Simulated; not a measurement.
Task: A SrO layer made of two rock-salt (001) planes (square, P4/nmm in the vacuum cell, 4 atoms) is relaxed with the unnamed program at the r²SCAN+D4 level (PAW). What in-plane lattice and thickness result?

Result: a = 3.555 Å; 2.57 Å between the outermost nuclei.

Band gap: 2.50 eV (direct). Valence-band maximum: at Γ. Conduction-band minimum: at Γ. Ionisation potential (Kohn–Sham): 3.41 eV. Electron affinity (Kohn–Sham): 0.91 eV. Hole effective mass without spin–orbit coupling, in the valley at Γ, along the cell axes: band 1: 0.89 mₑ; band 2: 0.48 mₑ (the bands are strongly warped: along the diagonals band 1 is much heavier and band 2 lighter). Electron effective mass with spin–orbit coupling, in the valley at Γ: 0.87 mₑ. Hole effective mass with spin–orbit coupling, in the valley at Γ: 0.62 mₑ. Gap with spin–orbit coupling: 2.48 eV.

The layer was typed in or built on a layer type; whether it exists free-standing was not checked. The r²SCAN+D4 relaxation kept the symmetry of its start; its stability against distortions is not shown here. Scalar-relativistic: spin–orbit coupling is off unless named, which matters more the heavier the elements.

Potentials: the later of the program's two PAW sets.
